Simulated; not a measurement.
Data:

SrWO₄:
```cif
data_O8Sr2W2
_chemical_formula_sum 'Sr2 W2 O8'
_space_group_name_H-M_alt 'P 1'
_space_group_IT_number 1
_cell_length_a 6.90959
_cell_length_b 6.90959
_cell_length_c 6.90959
_cell_angle_alpha 134.547
_cell_angle_beta 134.547
_cell_angle_gamma 66.234
loop_
_space_group_symop_operation_xyz
  'x, y, z'
loop_
_atom_site_label
_atom_site_type_symbol
_atom_site_fract_x
_atom_site_fract_y
_atom_site_fract_z
_atom_site_occupancy
Sr1 Sr 0.75000 0.25000 0.50000 1
Sr2 Sr 0.00000 0.00000 0.00000 1
W1 W 0.25000 0.75000 0.50000 1
W2 W 0.50000 0.50000 0.00000 1
O1 O 0.43527 0.81931 0.08428 1
O2 O 0.56931 0.98503 0.88404 1
O3 O 0.73503 0.35099 0.91572 1
O4 O 0.10099 0.68527 0.11596 1
O5 O 0.31473 0.43069 0.41572 1
O6 O 0.18069 0.26497 0.61596 1
O7 O 0.01497 0.89901 0.58428 1
O8 O 0.64901 0.56473 0.38404 1
```

This is the LDA-relaxed structure.

Question: All from LDA (plane waves, PAW), unless another level is named. Give the static dielectric constant ε0 (ions relaxed, cell fixed).

Answer: 10.1 (xx = yy), 8.27 (zz).

Question: What about the electronic dielectric constant ε∞ (DFPT)?

Answer: 3.73 (xx = yy), 3.81 (zz).

Question: Next, the Born charges (a third of the trace)?

Answer: Sr +2.86, W +4.41, O -1.82 e.

Space group I4_1/a. The first step of the workflow began from a Materials Project structure, measured or hypothetical; the Crystallography Open Database copy checked does not list it. Its standing as an ambient phase is unchecked. Symmetry was held in the LDA relaxation; of distortions, only those at the zone centre were tested. No spin polarisation was allowed. No Hubbard U is applied. Scalar-relativistic: spin–orbit coupling is off unless named, which matters more the heavier the elements.

Potentials: the later of the program's two PAW sets.
